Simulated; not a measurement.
Problem. Each is relaxed and computed with plane-wave PAW PBE. Which is the only metal?
A) GeS, P4/nmm (Ge on 2c, S on 2a)
B) GeS2, R-3m (Ge on 3a, S on 6c)
C) Ge2Pd, MoSi2 or CaC2 type
D) GeSe, wurtzite

Solution. C, Ge2Pd, MoSi2 or CaC2 type. Ge2Pd: metal; GeS: gap 0.53 eV (indirect); GeSe: gap 0.91 eV (indirect); GeS2: gap 0.67 eV (indirect). Constructed cells (a structure type filled with these elements, in neither database checked): Ge2Pd, MoSi2 or CaC2 type; GeS, P4/nmm (Ge on 2c, S on 2a); GeSe, wurtzite; GeS2, R-3m (Ge on 3a, S on 6c). None of the GeS, GeSe and GeS2 cells is the compound's usual ambient phase (GeS and GeSe are orthorhombic, GeS2 is monoclinic), and "wurtzite" names the structure from which GeSe was relaxed. Weakly bound layers, chains or molecules computed without a dispersion correction, so cells and soft constants are ill determined: GeS, P4/nmm (Ge on 2c, S on 2a); GeS2, R-3m (Ge on 3a, S on 6c). All cells were relaxed under the symmetry of their starts (and spin orders); stability against distortions was not tested throughout. Rows with no word on spin ran without spin polarisation. Spin–orbit coupling is left out wherever it is not named.

Potentials: the later of the program's two PAW sets.
